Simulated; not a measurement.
KNbO3 (tetragonal-perovskite type, space group P4mm)

```
KNbO3
1.0
    3.99203     0.00000     0.00000
    0.00000     3.99203     0.00000
    0.00000     0.00000     4.22854
Nb K O
1 1 3
Cartesian
  1.99601   1.99601   1.94100
  0.00000   0.00000   3.98075
  1.99601   1.99601   3.77320
  1.99601   0.00000   1.71945
  0.00000   1.99601   1.71945
```

Equation-of-state scan: isotropic scaling of the cell above, V₀ being its volume. The atoms relax within the cell's symmetry.

Calculation: PBE (plane waves to 420 eV, PAW, scalar-relativistic). k mesh 8×8×8 (Γ-centred), Fermi-Dirac smearing 0.05 eV. E stands for the smeared free energy. Compression counts positive. With the shape held, the modulus is that of even scaling; a crystal free to change shape is softer. KNbO3 is run without spin polarisation. KNbO3 was relaxed with its symmetry unable to fall. The PAW data are the program's earlier set. This is a high-temperature form of KNbO3. The zero of ΔE is the relaxed starting cell.

```json
[
 {"V (Å³/atom)": "12.130", "ΔE (meV/atom)": "66.2"},
 {"V (Å³/atom)": "12.467", "ΔE (meV/atom)": "35.2"},
 {"V (Å³/atom)": "12.804", "ΔE (meV/atom)": "14.8"},
 {"V (Å³/atom)": "13.141", "ΔE (meV/atom)": "3.5"},
 {"V (Å³/atom)": "13.477", "ΔE (meV/atom)": "0.0"},
 {"V (Å³/atom)": "13.814", "ΔE (meV/atom)": "3.1"},
 {"V (Å³/atom)": "14.151", "ΔE (meV/atom)": "withheld"},
 {"V (Å³/atom)": "14.488", "ΔE (meV/atom)": "25.5"},
 {"V (Å³/atom)": "14.825", "ΔE (meV/atom)": "43.2"}
]
```

Fit a third-order Birch-Murnaghan form (E₀, V₀, B₀, B₀′ free) to the given rows and predict ΔE at V = 14.151.

Least squares on the 8 given rows: ΔE = E₀ + (9V₀B₀/16)·y²·[2 + (B₀′ − 4)y], y = (V₀/V)^(2/3) − 1, with V₀ = 13.479 Å³/atom, B₀ = 125.9 GPa (160.2 GPa = 1 eV/Å³; the term in eV is multiplied by 1000), B₀′ = 5.31, E₀ = 0.00 meV/atom; root-mean-square residual 0.02 meV/atom. At 14.151 the fit gives 11.9 meV/atom; the calculation gives 11.9 meV/atom, the same to the digits shown. For the pressure the fit gives -5.4 GPa against the computed -5.4 GPa.

(Under strain, the slope of the energy per volume gives the stress and its curvature an elastic modulus.)
